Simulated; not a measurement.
Consider the following.

V2O3:
```yaml
crystal:
  lattice:
    - [2.42624, 1.40079, 4.77200]
    - [-2.42624, 1.40079, 4.77200]
    - [0.00000, -2.80158, 4.77200]
  atoms:
    - { symbol: O, position: [0.07432, 0.42568, 0.75000] }
    - { symbol: O, position: [0.75000, 0.07432, 0.42568] }
    - { symbol: O, position: [0.42568, 0.75000, 0.07432] }
    - { symbol: O, position: [0.92568, 0.57432, 0.25000] }
    - { symbol: O, position: [0.25000, 0.92568, 0.57432] }
    - { symbol: O, position: [0.57432, 0.25000, 0.92568] }
    - { symbol: V, position: [0.84034, 0.84034, 0.84034], spin: 1.1 }
    - { symbol: V, position: [0.65966, 0.65966, 0.65966], spin: 1.1 }
    - { symbol: V, position: [0.15966, 0.15966, 0.15966], spin: 1.1 }
    - { symbol: V, position: [0.34034, 0.34034, 0.34034], spin: 1.1 }
```

This is the PBE-relaxed structure.

Task: All from PBE (plane waves, PAW), unless another level is named. Predict the electronic character.

Result: metallic (no gap).

Task: Predict the formation energy from the elements (no fitted shifts).

Result: -2.25 eV/atom.

Task: Give the density of states at the Fermi level.

Result: 0.17 states/eV per atom (mean over ±0.08 eV).

Space group R-3c (corundum). The PBE relaxation kept the symmetry of its start. The final state is ferromagnetic, chosen from 5 collinear starts compared on coarse meshes (ties went to the first, and starts can fall back to one state), not a proven ground state. No Hubbard U is applied. The compound may be a true metal, but semilocal functionals without U, or a wrong spin order, can also close a gap. The references are the lowest solids computed at this level, not always the standard phases (solids in place of the gases).

Potentials: the earlier of the program's two PAW sets.
